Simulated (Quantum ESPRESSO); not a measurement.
**ZrO$_{2}$: field gradients at the nuclei**

```yaml
crystal:
  lattice:
    - [10.37387, 0.00000, 0.00000]
    - [0.00000, 3.47491, 0.00000]
    - [0.00000, 0.00000, 3.79293]
  atoms:
    - { symbol: Zr, position: [0.88075, 0.75000, 0.74995] }
    - { symbol: Zr, position: [0.11925, 0.25000, 0.25005] }
    - { symbol: Zr, position: [0.61925, 0.25000, 0.24995] }
    - { symbol: Zr, position: [0.38075, 0.75000, 0.75005] }
    - { symbol: O, position: [0.21563, 0.75000, 0.40126] }
    - { symbol: O, position: [0.78437, 0.25000, 0.59874] }
    - { symbol: O, position: [0.28437, 0.25000, 0.90126] }
    - { symbol: O, position: [0.71563, 0.75000, 0.09874] }
    - { symbol: O, position: [0.47350, 0.75000, 0.25993] }
    - { symbol: O, position: [0.52650, 0.25000, 0.74007] }
    - { symbol: O, position: [0.02650, 0.25000, 0.75993] }
    - { symbol: O, position: [0.97350, 0.75000, 0.24007] }
```
The cell comes from the Materials Project (a computed structure). It is ZrO2 in Pnma; whether this form has been observed was not checked. Stability against distortions was not tested. The run has no spin polarisation.

Principal values are ordered |Vxx| ≤ |Vyy| ≤ |Vzz|, η = (Vxx − Vyy)/Vzz, and C_Q = eQVzz/h is given by its size. Cores are frozen. Against all-electron runs on small test molecules, this scheme's |Vzz| missed by −2 to +6 % on O. Zr had no test against all-electron runs. The structure is static (0 K, no zero-point motion).

Quadrupole moments taken as inputs (sizes, barn, from the tables of PySCF and pymatgen): ⁹¹Zr 0.176, ¹⁷O 0.0256.

What do the calculations give at each independent site (field gradients by PBE PAW (JTH datasets; density from pw.x of a modified build of Quantum ESPRESSO, gradients reconstructed from it by a script), 22.5 Ha, k-mesh 3×7×6 through Γ)?


```tsv
site	site symmetry	Vzz (10²¹ V/m²)	η_Q	∣C_Q∣ (MHz)
Zr (atoms 1, 2, 3, 4)	m	2.90	0.33	12.3 (⁹¹Zr)
O1 (atoms 5, 6, 7, 8)	m	-2.44	0.87	1.51 (¹⁷O)
O2 (atoms 9, 10, 11, 12)	m	-0.54	0.10	0.34 (¹⁷O)
```
